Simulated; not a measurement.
A starting guess for SiS$_{2}$:

```xyz
6
Lattice="-2.8070 4.7915 2.7735 2.8070 -4.7915 2.7735 2.8070 4.7915 -2.7735" Properties=species:S:1:pos:R:3 pbc="T T T"
S      1.6348     3.6588     2.7735
S      1.1722    -1.1327     2.7735
S      1.6348     5.9242     0.0000
S      1.1722     1.1327     0.0000
Si     0.0000     0.0000     4.1602
Si     0.0000     0.0000     1.3867
```

Q: What pressure and largest force component does r²SCAN+D4 (plane waves, PAW) find here?

A: -0.9 GPa and 0.14 eV/Å.

Q: Cell and atoms are relaxed under the start's symmetry. What changes?

A: The volume shrinks by 1.1 % and the energy changes by -1 meV/atom; space group Ibam. Structure at the end of this first relaxation, on a 6×6×6 k-mesh:
```xyz
6
Lattice="-2.7739 4.8139 2.7624 2.7739 -4.8139 2.7624 2.7739 4.8139 -2.7624" Properties=species:S:1:pos:R:3 pbc="T T T"
S      1.6093     3.6831     2.7624
S      1.1645    -1.1308     2.7624
S      1.6093     5.9446     0.0000
S      1.1645     1.1308     0.0000
Si     0.0000     0.0000     4.1437
Si     0.0000     0.0000     1.3812
```

The r²SCAN+D4 relaxation kept the symmetry of its start.

Potentials: the later of the program's two PAW sets.
